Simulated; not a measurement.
Relaxing one composition in several structure types shows which are competitive, which pressure would favour, and how volume and gap change with structure.

The yardstick is MoGe2, C54 type, Fddd. The reference is the lowest phase computed, which need not be the stable form in nature.

Where the numbers come from: energy: PBE, total energy at 0 K with the change to a 700 eV cutoff added (comparable within one formula alone); volume per atom: PBE, relaxed cell; gap: PBE; bulk modulus: PBE, equation-of-state fit.

Model phases, started by placing the elements on a structure type or from a typed cell, with no claim that they are known: MoGe2, C49 type, Cmcm; MoGe2, fluorite or antifluorite type; MoGe2, AlB2 type, P6/mmm; MoGe2, Al2Cu type, I4/mcm; MoGe2, C54 type, Fddd. No gap (0.00) means none at this level, which can close a small real gap. Spin–orbit coupling is left out unless named.

Model: ΔE = E − E_ref; ΔV = V − V_ref; temperature scale ΔE/k_B = 11.605 K/meV × ΔE.

```tsv
crystal	E (eV/atom)	V (Å³/atom)	gap (eV)	B₀ (GPa)	ΔE (meV/atom)	ΔV (Å³/atom)	ΔE/k_B (K)
MoGe2, C49 type, Cmcm	−4515.158	15.93	0.00	123	219.0	0.36	2500
MoGe2, fluorite or antifluorite type	−4514.858	18.89	0.00	111	285.5	3.32	3300
MoGe2, AlB2 type, P6/mmm	−4514.932	16.39	0.00	126	445.0	0.82	5200
MoGe2, Al2Cu type, I4/mcm	−4515.367	16.86	0.00	146	10.0	1.29	120
MoGe2, C54 type, Fddd, reference	−4515.377	15.57	0.00	125	0.0	0.00	0
```

**Question.** Check the column «ΔE (meV/atom)» against the rules: one row is wrong, and what depends on it inherits the slip. Find and correct it.

**Answer.** The row of MoGe2, fluorite or antifluorite type shows 285.5. From its own inputs, ΔE = 1000 × (−4514.858 − (−4515.377)) = 519.0 meV/atom. Carried on: ΔE/k_B: 11.605 × 519.0 = 6000 K. The other rows agree with the rules.

With the correction: By ΔE (lowest first): MoGe2, C54 type, Fddd (0.0 ± 5.0), MoGe2, Al2Cu type, I4/mcm (10.0 ± 5.0), MoGe2, C49 type, Cmcm (219.0 ± 5.0), MoGe2, AlB2 type, P6/mmm (445.0 ± 5.0), MoGe2, fluorite or antifluorite type (519.0 ± 5.0). The ± follows from allowances picked for this note (energy 0.004 eV/atom, 3 meV/atom on the figure itself), carried to first order and added in quadrature, each row's own inputs moving alone; ≈ joins neighbours closer than their two ± added in quadrature.

Vibrational free energy is left out, and phases that were not computed could lie lower. Rows are a sample of the computed phases of this formula. Limits of the draw: a spread of over 30 meV/atom, none over 0.9 eV/atom above the reference, within 8 meV/atom of the lowest or within 3 meV/atom of a neighbour. As a rule kept out of such tables: 4f compounds, open-shell compounds run without a Hubbard term, cells found unstable in the tests at hand, cells close to a higher symmetry, and runs set to a pressure or over 12 % in volume from the crystal's fullest run.
